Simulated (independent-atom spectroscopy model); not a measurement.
Model calculation of the refractive index n = 1 − δ + i β from Henke atomic scattering factors, independent atoms; the tables cover 30 eV to 30 keV.

The intended calculation: Ba₃CaTa₂O₉, density 6.988 g/cm³, photon energy 2984.3 eV.

**Question.** This was typed. What does the program do?

```yaml
formula: Ba3CaTa2O9
density: 6.988   # g/cm3
photon_energy: 12   # eV
```

**Answer.** It refuses the input: photon energy outside the tables. The typed 12 eV is below 30 eV. The sound input gives δ = 1.277e-04 and β = 2.688e-05.
